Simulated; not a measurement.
Data:

K (bcc, W type), conventional cell a = b = c = 5.3441 Å, α = β = γ = 90.00°. The calculation uses the primitive cell of 1 atom, to which meshes and values per cell refer.

The cubic crystal is stretched along [111] and shrunk across it; the ratio is the stretch along the axis over the stretch across it, 1 for the crystal above. The volume and the fractional atomic positions are held.

All values below come from r2SCAN (plane waves to 500 eV, PAW, scalar-relativistic). Energies are extrapolated to zero smearing. Meshes differ from point to point; differences under 0.01 eV/atom mean nothing. k meshes: 11×11×11, 12×12×12, 13×13×13. K was relaxed with its symmetry unable to fall. ΔE is measured from the cubic cell at ratio 1.

The scan covers ratio from 0.800 to 4.400 in 18 points.

Q: Which structure does the crystal take at the ratio 4?

A: Fcc (Cu type), Fm-3m (No. 225).

Q: Which structure does the crystal take at the ratio 2?

A: Simple cubic, Pm-3m (No. 221).

Q: Is the higher-symmetry structure at ratio 2 a minimum or a maximum along the path?

A: A maximum. Symmetry makes the energy stationary there.

Q: How far does the structure at ratio 2 lie above (+) or below (−) the one at ratio 1?

A: 0.11 eV/atom.

(A scan under strain: stresses follow from slopes of the energy per volume, elastic moduli from its curvatures.)
